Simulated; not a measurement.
Here is the system:

Ce:
```cif
data_Ce
_chemical_formula_sum 'Ce1'
_space_group_name_H-M_alt 'P 1'
_space_group_IT_number 1
_cell_length_a 3.27979
_cell_length_b 3.27979
_cell_length_c 3.27979
_cell_angle_alpha 60.000
_cell_angle_beta 60.000
_cell_angle_gamma 60.000
loop_
_space_group_symop_operation_xyz
  'x, y, z'
loop_
_atom_site_label
_atom_site_type_symbol
_atom_site_fract_x
_atom_site_fract_y
_atom_site_fract_z
_atom_site_occupancy
Ce1 Ce 0.00000 0.00000 0.00000 1
```

This is the r²SCAN+D4-relaxed structure.

Task: All from r²SCAN+D4 in a plane-wave PAW code, unless another level is named. Estimate the Poisson's ratio of a polycrystal (Hill average).

Result: 0.17.

Task: Predict the elastic constants (relaxed ions, GPa).

Result: C11 = 70.4, C12 = 31.6, C44 = 58.5.

Space group Fm-3m (fcc (Cu type)). The r²SCAN+D4 relaxation kept the symmetry of its start. The workflow began spin-polarised and lost its moments. The volume lies over 15 % below that of γ-Ce, the fcc phase with local 4f moments at room temperature: this non-magnetic state is closer to the collapsed α-Ce, also fcc. The 4f shell is in the valence. No Hubbard U is applied. The pairwise dispersion correction was not fitted to metals. As this level gives no gap, shear constants depend on the k-mesh and smearing (Fermi–Dirac, 0.1 eV here). On the denser mesh and wider smearing of the elastic run this cell carries a stress of 0.3 GPa. Scalar-relativistic: spin–orbit coupling is off unless named, which matters more the heavier the elements.

Potentials: the later of the program's two PAW sets.
